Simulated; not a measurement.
NaGa₄:
```cif
data_Ga8Na2
_chemical_formula_sum 'Na2 Ga8'
_space_group_name_H-M_alt 'I4/mmm'
_space_group_IT_number 139
_space_group_name_Hall '-I 4 2'
_cell_length_a 4.27463
_cell_length_b 4.27463
_cell_length_c 11.33760
_cell_angle_alpha 90.000
_cell_angle_beta 90.000
_cell_angle_gamma 90.000
loop_
_atom_site_label
_atom_site_type_symbol
_atom_site_symmetry_multiplicity
_atom_site_Wyckoff_symbol
_atom_site_fract_x
_atom_site_fract_y
_atom_site_fract_z
_atom_site_occupancy
Na1 Na 2 a 0.00000 0.00000 0.00000 1
Ga1 Ga 4 d 0.00000 0.50000 0.25000 1
Ga2 Ga 4 e 0.00000 0.00000 0.38936 1
```
(The calculation used a cell of 5 atoms; values per cell refer to that cell.)

Relaxed with PBE.

**Question.** Decompose the optical modes at the zone centre into irreducible representations, and say which are infrared and Raman allowed.

**Answer.** Point group 4/mmm: Γ_opt = A1g + 2A2u + B1g + 2Eg + 2Eu. Infrared: A2u, Eu. Raman: A1g, B1g, Eg.

**Question.** Assign frequencies (DFPT, the unnamed program at the PBE level (PAW)).

**Answer.** Eg 54, B1g 107, A2u 110, Eu 117, Eu 153, Eg 167, A2u 170, A1g 233 cm⁻¹.

Subscripts of B labels follow the axes of the standard setting.

The workflow started from a Materials Project entry (that database holds measured and hypothetical structures alike); the Crystallography Open Database files this formula in space group No. 139, but the cells were not matched. Its standing as an ambient phase is unchecked. The cell was relaxed with PBE under the symmetry of its start; of distortions, only those at the zone centre were tested. As this level gives no gap, phonon frequencies hold no LO–TO term and depend on the k-mesh and smearing (Fermi–Dirac, 0.1 eV here).

Potentials: the later of the program's two PAW sets.
